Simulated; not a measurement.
Input:

MgO (rock salt)

```
CELL_PARAMETERS angstrom
      0.00000     2.12693     2.12693
      2.12693     0.00000     2.12693
      2.12693     2.12693     0.00000
ATOMIC_POSITIONS crystal
  Mg 0.50000 0.50000 0.50000
  O  0.00000 0.00000 0.00000
```

This relaxed cell (volume V₀) is scaled evenly in all directions, its shape held. Symmetry pins the atoms to their sites.

Method: PBE (plane waves to 420 eV, PAW, scalar-relativistic). k mesh 13×13×13 (Γ-centred), Fermi-Dirac smearing 0.05 eV. Energies are smeared free energies. Compression counts positive. MgO was relaxed with its symmetry unable to fall. The relaxation of MgO began in P3_121 and ended in this group. The zero of ΔE is the relaxed starting cell.

The scan covers V/V₀ from 0.840 to 1.160 in 13 points.

**Question.** What is the fitted pressure derivative B₀′?

**Answer.** 4.1.

**Question.** What bulk modulus B₀ follows from a third-order Birch-Murnaghan fit?

**Answer.** 149 GPa.

(Under strain, the slope of the energy per volume gives the stress and its curvature an elastic modulus.)
